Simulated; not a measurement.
GaFe$_{3}$ (Cu3Au type, Pm-3m) under volume change, DFT-PBE with PAW potentials, scaled uniformly.

```csv
V (Å³/atom),E − E(relaxed) (meV/atom),P (GPa)
11.114,…,…
11.481,25.8,11.84
11.847,6.1,5.50
12.213,0.0,0.00
12.580,5.6,-4.81
12.946,21.4,-8.89
13.313,…,…
```

**Question.** Some entries are withheld; supply them.

**Answer.** 
- 13.313, E − E(relaxed) (meV/atom): 45.8
- 13.313, P (GPa): -12.29
- 11.114, E − E(relaxed) (meV/atom): 61.1
- 11.114, P (GPa): 19.24

**Question.** What does a third-order Birch–Murnaghan fit give for V₀, B₀ and B′?

**Answer.** V₀ = 12.21 Å³/atom, B₀ = 170 GPa, B′ = 4.0.

The first step of the workflow began from a Materials Project structure, measured or hypothetical; the Crystallography Open Database files this formula in space group No. 221, but the cells were not matched. Its standing as an ambient phase is unchecked. Symmetry was held in the PBE relaxation; whether a distortion lowers the energy is not shown. Magnetic state: ferromagnetic, chosen from 4 collinear starts compared on coarse meshes (ties went to the first, and starts can fall back to one state), not a proven ground state.

Potentials: the later of the program's two PAW sets.
